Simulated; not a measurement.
Crystals of one structure type (zinc blende), relaxed and computed with PBEsol (plane waves, PAW); HSE06 gaps on those cells.

```tsv
crystal	a (Å)	gap (eV)	Θ_D (K)	HSE06 gap (eV)	G_Hill (GPa)	K_Hill (GPa)
GaN	4.498	1.70	612	3.00	106	188
BAs	4.768	1.08	680	1.82	129	140
AlAs	5.675	1.34	382	2.09	39.6	72.3
GaAs	5.659	0.42	334	1.40	43.3	69.4
```

All cells were relaxed under the symmetry of their starts (and spin orders); stability against distortions was not tested throughout. Spin–orbit coupling is left out wherever it is not named.

Potentials: the later of the program's two PAW sets.
